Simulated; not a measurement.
ZnSnP2 (chalcopyrite)

```xyz
8
Lattice="-2.8109 2.8109 5.6407 2.8109 -2.8109 5.6407 2.8109 2.8109 -5.6407" Properties=species:S:1:pos:R:3 pbc="T T T"
Zn     0.0000     2.8109     2.8204
Zn     0.0000     0.0000     0.0000
Sn     2.8109     0.0000     2.8204
Sn     0.0000     0.0000     5.6407
P      1.4054     1.2679    -1.4102
P      1.4054     1.5430     4.2306
P      1.5430    -1.4054     7.0509
P      1.2679     4.2163     1.4102
```

E(V) scan at fixed shape, V₀ the volume above. The atoms relax within the cell's symmetry.

Computed with PBEsol (plane waves to 420 eV, PAW, scalar-relativistic). k mesh 8×8×8 (Γ-centred), Fermi-Dirac smearing 0.05 eV. E stands for the smeared free energy. Compression counts positive. With the shape held, the modulus is that of even scaling; a crystal free to change shape is softer. Relaxed ZnSnP2 has the space group of a phase filed in the COD or a table of measured cells, and wasn't matched to it further. ZnSnP2 was relaxed with its symmetry unable to fall. ΔE is measured from the relaxed starting cell.

| V (Å³/atom) | ΔE (meV/atom) |
|---|---|
| 20.947 | 20.5 |
| 21.169 | 14.0 |
| 21.392 | withheld |
| 21.615 | 4.8 |
| 21.838 | 2.1 |
| 22.061 | 0.5 |
| 22.284 | 0.0 |
| 22.506 | 0.5 |
| 22.729 | 2.0 |
| 22.952 | 4.3 |
| 23.175 | 7.6 |
| 23.398 | 11.6 |
| 23.621 | 16.4 |

### Question
Fit a third-order Birch-Murnaghan form (E₀, V₀, B₀, B₀′ free) to the given rows and predict ΔE at V = 21.392.

### Answer
Least squares on the 12 given rows: ΔE = E₀ + (9V₀B₀/16)·y²·[2 + (B₀′ − 4)y], y = (V₀/V)^(2/3) − 1, with V₀ = 22.282 Å³/atom, B₀ = 73.03 GPa (160.2 GPa = 1 eV/Å³; the term in eV is multiplied by 1000), B₀′ = 4.76, E₀ = 0.00 meV/atom; root-mean-square residual 0.02 meV/atom. At 21.392 the fit gives 8.8 meV/atom; the calculation gives 8.8 meV/atom, the same to the digits shown. For the pressure the fit gives 3.28 GPa against the computed 3.27 GPa.

(A scan under strain: stresses follow from slopes of the energy per volume, elastic moduli from its curvatures.)
